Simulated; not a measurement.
## Single run: LaMnAs3

The command:

```bash
dft run input.yaml --threads 1 --pin off --max-ram 2560MiB --backend cpu --events-out ev --progress --plain --runs-dir out
```

Input:

```yaml
crystal:
  lattice:
    - [4.573902, 0.0, 0.0]
    - [0.0, 4.573902, 0.0]
    - [0.0, 0.0, 4.573902]
  atoms:
    - { symbol: La, position: [0.0, 0.0, 0.0] }
    - { symbol: As, position: [0.5, 0.5, 0.0] }
    - { symbol: As, position: [0.0, 0.5, 0.5] }
    - { symbol: As, position: [0.5, 0.0, 0.5] }
    - { symbol: Mn, position: [0.5, 0.5, 0.5] }
  symmetry: { tolerance: 0.0003 }
kpoints:
  mp_grid: { grid: [4, 4, 4], shift: [0, 0, 0] }
magnetization:
  spin_polarized: false
scf:
  occupations: { method: fermi_dirac }
  max_iter: 100
hamiltonian:
  pseudopotentials: { kind: paw }
  xc: pbe
basis:
  ecutwfc: "30 meV"
output:
  forces: true
  stress: true
  eigenvalues: true
```

Origin of the cell: a known structure type with other elements, at an estimated volume, so it need not be a known compound.

Output:

```
Error: inconsistent input (basis.ecutwfc, kpoints): the smallest per-k basis holds n_pw = 0 plane waves (k-point 1, counted from 0 among those solved) but the deck needs at least 37 band(s) per channel, and no run solves more bands than the smallest per-k basis has plane waves; raise basis.ecutwfc until the smallest per-k basis, which caps the automatic band count, holds at least 37 plane waves
```

Task: What is wrong with this input?

Result: It holds a cutoff in the wrong unit: `basis.ecutwfc` typed as "30 meV". The program refused the input.

The run behind this (5 atoms in its input) lasted 0.1 s of wall time on one thread of Intel Xeon Platinum 8488C (Sapphire Rapids). The host was shared, and the program was a development build.
